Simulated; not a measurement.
## Formation energy of AcP, relaxed from a CuPt-type start to space group Fm-3m (read at 0.02 Å)

Computed with an electronic-structure code (plane waves, PAW, 600 eV cutoff): PBEsol, scalar-relativistic, no spin polarisation, Γ-centred 8×8×8 mesh, 0.05 eV Gaussian smearing; PAW files: the program's generated set soft_2.

The start was a prototype's sites filled with these elements, not a measured cell.

The structure is cubic, space group Fm-3m (No. 225). The conventional cell has a = 6.223 Å, b = 6.223 Å, c = 6.223 Å, α = 90.00°, β = 90.00°, γ = 90.00°. Ac (site symmetry m-3m) is surrounded by 6 P at 3.11 Å. Around P (site symmetry m-3m) lie 6 Ac at 3.11 Å. (Shells end 15 % past the nearest neighbour.)

The elements were computed in their standard states with the same datasets, cutoff and functional (metals past bismuth relaxed, though not below 94.5 % of their measured volumes, the rest of the way estimated from pressure and bulk modulus). Absolute energies hang on the potentials; compare differences alone.

Energy of the relaxed cell (2 atoms, smearing extrapolated to zero): -16601.330 eV. Elements, in eV/atom: Ac -15858.377, P -740.037.

Task: What is the formation energy?

Result: [-16601.330 − (1 × -15858.377 + 1 × -740.037)] / 2 = -1.46 eV/atom, or -141 kJ per mole of atoms.

The value is for 0 K, without zero-point energy. A negative value shows stability against the elements alone, not against other compounds or structures.

Formal charges Ac³⁺, P³⁻ balance and leave closed shells on every ion, yet the run finds no gap: the anions' valence bands overlap the cations' empty bands by 0.1 eV on the mesh. Semilocal functionals make gaps too small, by up to about 1 eV in such compounds, so the real crystal may have a narrow gap or be a semimetal.

Spin–orbit coupling, which matters for such heavy elements, is left out.

Wall times with 2 atoms in the input, where recorded: PBEsol fixed-volume relaxation (4 runs), 5.2 to 5.8 s each; PBEsol single point, 7.5 s. They ran on 4 threads (processor not recorded). This isn't a like-for-like benchmark. The program was a development build.
